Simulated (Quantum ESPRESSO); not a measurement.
```xyz
9
Lattice="6.3607 0.0000 0.0000 -3.1804 5.5086 0.0000 0.0000 0.0000 4.9703" Properties=species:S:1:pos:R:3 pbc="T T T"
Cs     0.0000     3.6724     3.4568
Cs     3.1804     1.8362     1.5136
Hf     0.0000     0.0000     0.0000
F      4.9194     0.8322     3.8692
F     -1.7390     4.6764     1.1011
F      3.1804     3.8442     3.8692
F      0.0000     1.6644     1.1011
F      1.4414     0.8322     3.8692
F      1.7390     4.6764     1.1011
```
The cell comes from the Materials Project (a computed structure). It is Cs2HfF6 in P-3m1; whether this form has been observed was not checked. Stability against distortions was not tested. Forces on the atoms reach 0.17 eV/Å at this level. The run has no spin polarisation.

A lattice sum over point charges, one formal value an element (Cs +1, Hf +4, F -1), with no Sternheimer factor, costs far less than a self-consistent run. Taken along the main axis of each site's self-consistent tensor, it gives:

| site | V along that axis, point charges (a.u.) |
|---|---|
| Cs (atoms 1, 2) | -0.005 |
| Hf (atom 3) | 0.005 |
| F (atoms 4, 5, 6, 7, 8, 9) | 0.129 |

How do the values of PBE PAW (JTH datasets; density from pw.x of a modified build of Quantum ESPRESSO, gradients reconstructed from it by a script) compare?


```csv
site,"Vzz, PAW (a.u.)",PAW over point charges
Cs,-0.078,17
Hf,0.916,200
F,0.259,2.0
```
  Cores are frozen. Against all-electron runs on small test molecules, this scheme's |Vzz| missed by −6 to +4 % (−29 % in KF) on F. Cs, Hf had no test against all-electron runs. Spin–orbit coupling is left out, a limit on Cs, Hf.
